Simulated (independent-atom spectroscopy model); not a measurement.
**Angle-resolved photoemission from 6 nm WSe₂ on SiO₂**

Model calculation of the angle-resolved photoelectron peak ratio of a uniform film on a substrate, with effective attenuation lengths from TPP-2M inelastic mean free paths (nominal band gaps) corrected for elastic scattering by the single-scattering albedo, Dirac-Hartree-Slater cross sections, magic-angle geometry in the dipole approximation. Angles are from the surface normal. Film WSe₂ (8.35 g/cm³) on SiO₂ (2.2 g/cm³), photon energy 1486.7 eV, peaks W 4d5/2 (film) and O 1s (substrate).

Attenuation lengths: 1.80 nm for the film peak in the film, 1.45 nm for the substrate peak in the film and 2.59 nm in the substrate.

The ratio is R = R∞·[1 − exp(−d/(L_f cos θ))]/exp(−d/(L_s cos θ)), with L_f and L_s the first two lengths and R∞ = 0.7650 the ratio of the bulk signals, which holds the third.

```
emission angle (°)  film/substrate ratio
                 0                  46.5
                10                  49.6
                20                  61.0
                30                  89.5
                40                   168
                45                   265
```
